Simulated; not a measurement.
Starting cell, SnTe (rock salt):

```yaml
crystal:
  lattice:
    - [0.00000, 3.20458, 3.20458]
    - [3.20458, 0.00000, 3.20458]
    - [3.20458, 3.20458, 0.00000]
  atoms:
    - { symbol: Te, position: [0.00000, 0.00000, 0.00000] }
    - { symbol: Sn, position: [0.50000, 0.50000, 0.50000] }
```

A phonon eigenvector at Γ is frozen into this cell: atom i moves by Q times the vector below, so Q is the largest atomic displacement, in Å. The cell is held. It is one choice among 3 degenerate patterns.

```csv
atom,x,y,z
Te1,0.000,0.000,-0.930
Sn2,0.000,0.000,1.000
```

These are PBE (plane waves to 420 eV, PAW, scalar-relativistic) values and carry that method's errors. k mesh 13×13×13 (Γ-centred), Fermi-Dirac smearing 0.05 eV. The energy includes the smearing's −TS. SnTe was relaxed with its symmetry unable to fall. Spin-orbit coupling is left out, though Te is heavy. ΔE is measured from the undisplaced structure.

| Q (Å) | ΔE (meV/cell) |
|---|---|
| -0.1100 | withheld |
| -0.0917 | 1.4 |
| -0.0733 | -0.1 |
| -0.0550 | -0.5 |
| -0.0367 | -0.4 |
| -0.0183 | -0.1 |
| 0.0000 | 0.0 |
| 0.0183 | -0.1 |
| 0.0367 | -0.4 |
| 0.0550 | -0.5 |
| 0.0733 | -0.1 |
| 0.0917 | 1.4 |
| 0.1100 | withheld |

Task: Fit an even polynomial form (powers 2, 4) to the given rows and predict ΔE at Q = 0.1100.

Result: Least squares on the 11 given rows: ΔE = (-354.5)·Q² + (62030)·Q⁴, in meV/cell with Q in Å; root-mean-square residual 0.02 meV/cell. At 0.1100 the fit gives 4.8 meV/cell; the calculation gives 4.7 meV/cell, so the extrapolation is off by 0.1 (+2.1 %). The quadratic term alone would give -4.3 meV/cell: it is negative, as the undisplaced cell is unstable along this move.

(A displaced cell: forces are minus the slopes of the energy, force constants its curvatures, and phonons follow from these.)
